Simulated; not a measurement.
SrClF in space group P4/nmm (No. 129; Sr on 2c, Cl on 2c, F on 2a), PBEsol in a plane-wave PAW code. The conduction-band minimum lies at Γ, with 1 equivalent valley. Second derivatives d²E/dk² of the lowest band at one valley (eV·Å²), along Cartesian directions:

```
direction  d²E/dk²
---------  -------
[100]        16.60
[010]        16.60
[001]        8.812
[110]        16.60
[101]        12.71
[011]        12.71
```

### Question
Find the principal effective masses, the density-of-states mass and the conductivity mass.

### Answer
Off-diagonal terms follow from H_xy = H[110] − (H_xx + H_yy)/2, and m*/mₑ = 7.620 eV·Å² over each eigenvalue: 0.46, 0.46, 0.86. One valley's DOS mass (m₁m₂m₃)^(1/3) = 0.57, conductivity mass 3/(Σ 1/mᵢ) = 0.54 mₑ.

### Question
What effective density of states Nc follows at 300 K for parabolic valleys?

### Answer
Nc = 2.509e19 × 1 × (0.57)^(3/2) ≈ 1.1e19 cm⁻³.

The workflow started from a Materials Project entry (that database holds measured and hypothetical structures alike); the Crystallography Open Database files this formula in space group No. 129, but the cells were not matched. Its standing as an ambient phase is unchecked. The PBEsol relaxation kept the symmetry of its start; its stability against distortions is not shown here. Spin–orbit coupling is left out wherever it is not named.

Potentials: the later of the program's two PAW sets.

Edges and masses are those of Kohn–Sham bands, whose gap is no quasiparticle gap.
